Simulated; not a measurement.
Molecular dynamics on a 1×1×1 supercell (4 atoms) of AgYTe₂ (ordering on rocksalt), relaxed with r2SCAN. Forces come from PBE in a PAW code: Langevin thermostat and barostat (NPT), 100 K, steps of 1 fs. Classical nuclei, no spin polarisation; a few dozen steps show the first response, not equilibrium. The structure comes from a prototype and may be hypothetical.

```yaml
crystal:
  lattice:
    - [2.1989553026, 1.2695674359, 7.0055159444]
    - [-2.1989553026, 1.2695674359, 7.0055159444]
    - [0.0, -2.5391348718, 7.0055159444]
  atoms:
    - { symbol: Ag, position: [1.0, 0.0, 0.0] }
    - { symbol: "Y", position: [0.5, 0.5, 0.5] }
    - { symbol: Te, position: [0.2510705623, 0.2510705623, 0.2510705623] }
    - { symbol: Te, position: [0.7489294377, 0.7489294377, 0.7489294377] }
kpoints:
  mp_grid: { grid: [4, 4, 4] }
hamiltonian:
  xc: pbe
scf:
  occupations: { method: fermi_dirac, width: 0.02 }
md:
  ensemble: npt_langevin
  temperature: 100
  timestep: 1.0
  n_steps: 40
  initial_velocities: maxwell_boltzmann
  seed: 3514
```

Run as `dft run input.yaml --threads 4 --pin off --max-ram 3686MiB --backend cpu --events-out ev --progress --plain --runs-dir out`.

Q: How do temperature and energy develop?

A: The temperature starts at 75 K, is lowest at step 6 (59 K, 6 fs) and ends at 89 K. The first value is 3/4 of the setting, since velocities are drawn without the motion of the centre of mass and T is counted over all atoms.
```tsv
step	t (fs)	T (K)	free energy F from step 0 (meV/atom)	kinetic energy (meV/atom)	pressure (GPa)	volume (Å³/atom)	largest force (eV/Å)
0	0	75	0.0	9.7	0.40	29.34	0.04
1	1	63	0.0	8.2	0.41	29.33	0.05
2	2	69	0.0	8.9	0.42	29.33	0.05
3	3	72	0.0	9.4	0.41	29.33	0.05
4	4	69	0.0	8.9	0.39	29.34	0.05
5	5	60	0.0	7.7	0.35	29.36	0.05
6	6	59	0.0	7.6	0.32	29.38	0.05
7	7	59	0.0	7.7	0.29	29.39	0.05
8	8	69	0.0	8.9	0.25	29.42	0.05
9	9	81	0.0	10.5	0.20	29.45	0.06
10	10	97	0.0	12.6	0.16	29.48	0.06
11	11	103	0.0	13.4	0.12	29.50	0.06
12	12	118	0.1	15.3	0.09	29.53	0.07
13	13	115	0.2	14.8	0.04	29.55	0.07
14	14	132	0.2	17.0	0.00	29.58	0.08
15	15	131	0.3	16.9	-0.05	29.61	0.09
16	16	125	0.4	16.2	-0.10	29.64	0.09
17	17	119	0.6	15.4	-0.16	29.68	0.10
18	18	119	0.7	15.3	-0.21	29.71	0.10
19	19	117	0.9	15.2	-0.24	29.73	0.11
20	20	128	1.0	16.6	-0.27	29.75	0.12
21	21	123	1.2	15.8	-0.32	29.78	0.12
22	22	114	1.3	14.8	-0.36	29.81	0.13
23	23	113	1.5	14.5	-0.40	29.83	0.13
24	24	101	1.6	13.0	-0.43	29.85	0.14
25	25	110	1.8	14.2	-0.44	29.86	0.14
26	26	119	1.9	15.4	-0.44	29.86	0.15
27	27	111	2.0	14.4	-0.45	29.87	0.15
28	28	104	2.1	13.4	-0.46	29.87	0.16
29	29	104	2.2	13.4	-0.45	29.86	0.16
30	30	87	2.3	11.3	-0.43	29.85	0.17
31	31	100	2.4	12.9	-0.39	29.83	0.17
32	32	111	2.4	14.3	-0.35	29.81	0.18
33	33	114	2.5	14.7	-0.31	29.79	0.18
34	34	99	2.6	12.7	-0.29	29.77	0.18
35	35	86	2.7	11.1	-0.24	29.74	0.19
36	36	82	2.7	10.6	-0.18	29.70	0.19
37	37	83	2.8	10.7	-0.13	29.68	0.20
38	38	77	2.9	10.0	-0.09	29.65	0.20
39	39	90	3.0	11.6	-0.03	29.62	0.21
40	40	89	3.2	11.5	0.02	29.59	0.21
```

Positions (Å) and forces (eV/Å) at step 40:
```
cell (Å): 2.205 1.273 7.026; -2.205 1.273 7.026; 0.000 -2.547 7.026
Ag   2.231   1.252   7.038    -0.004   0.012   0.003
Y   -0.002  -0.066  10.563    -0.011   0.131  -0.038
Te   0.006  -0.047   5.307    -0.026   0.065   0.027
Te  -0.015   0.058  15.794     0.040  -0.207   0.007
```

The PBE dynamics run behind this (4 atoms in its input) took 6 min (wall time) on 4 threads (processor not recorded). The program was a development build.
